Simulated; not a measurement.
An input:

Input:
```yaml
crystal:
  lattice:
    - [3.7672921838, 0.0, 0.0]
    - [-1.8836460919, 3.2625707347, 0.0]
    - [0.0, 0.0, 45.0]
  periodic: [true, true, false]
  atoms:
    - { symbol: As, position: [0.3333333333, 0.6666666667, 0.3974033] }
    - { symbol: Ge, position: [0.6666666667, 0.3333333333, 0.4152322] }
    - { symbol: As, position: [0.6666666667, 0.3333333333, 0.46675] }
    - { symbol: Zr, position: [0.0, 0.0, 0.5] }
    - { symbol: As, position: [0.3333333333, 0.6666666667, 0.53325] }
    - { symbol: Ge, position: [0.3333333333, 0.6666666667, 0.5847678] }
    - { symbol: As, position: [0.6666666667, 0.3333333333, 0.6025967] }
kpoints:
  mp_grid: { grid: [12, 12, 1] }
basis: { xc_grid: 2 }
hamiltonian:
  xc: pbe
  pseudopotentials: { kind: paw }
scf:
  occupations: { method: gaussian, width: 0.05 }
relax:
  f_tol: 0.02
  max_steps: 150
  cell: {}
output:
  eigenvalues: true
```

Problem. How many symmetry operations and irreducible k-points will the run report?

Solution. 12 operations, 19 of 144 k-points.

Problem. With a cutoff of 420 eV, how many plane waves at Γ?

Solution. 10855.

It took very roughly 5 core-minutes on shared server cores.

Space group P-3m1 (MA2Z4 (octahedral core, outer Z over the far inner Z)-type). The layer was typed in or built on a layer type; whether it exists free-standing was not checked. The cell was relaxed with PBE under the symmetry of its start; whether a distortion lowers the energy is not shown. The run is not spin-polarised.

Potentials: the later of the program's two PAW sets.

The program is a plane-wave DFT code.
